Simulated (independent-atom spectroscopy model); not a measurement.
# X-ray reflectivity of B₄C / MgO / Si

Simulated: specular X-ray reflectivity by Parratt recursion with Névot-Croce roughness and Henke factors; no beam divergence or background; θ is the grazing angle of incidence, not 2θ. Photon energy 8047.8 eV; layers from the top.

```csv
layer,density (g/cm³),thickness (nm),roughness of its top (nm)
B₄C,2.31,6.82,0.47
MgO,3.09,4.83,0.42
Si,2.33,substrate,0.52
```

```
θ (°)  log₁₀ R
  0.1     0.00
 0.15     0.00
  0.2    -0.01
 0.25    -0.54
  0.3    -1.16
 0.35    -1.89
  0.4    -3.16
 0.45    -3.18
  0.5    -2.60
 0.55    -2.48
  0.6    -2.53
 0.65    -2.69
  0.7    -2.94
 0.75    -3.28
  0.8    -3.66
 0.85    -3.91
  0.9    -3.97
 0.95    -4.03
    1    -4.19
 1.05    -4.47
  1.1    -4.72
 1.15    -4.59
  1.2    -4.35
 1.25    -4.21
  1.3    -4.18
 1.35    -4.25
  1.4    -4.41
 1.45    -4.69
  1.5    -5.13
 1.55    -5.76
  1.6    -5.91
 1.65    -5.55
  1.7    -5.38
 1.75    -5.37
  1.8    -5.44
 1.85    -5.52
  1.9    -5.55
 1.95    -5.53
    2    -5.52
 2.05    -5.56
  2.1    -5.68
 2.15    -5.92
  2.2    -6.32
 2.25    -7.08
  2.3    -7.45
 2.35    -6.69
  2.4    -6.39
 2.45    -6.28
  2.5    -6.28
 2.55    -6.37
```

The reflectivity stays below one half from 0.25° on. Away from its ends the grid shows 5 minima deeper than 0.02 in log₁₀ R, and log₁₀ R is -6.4 at 2.55°.
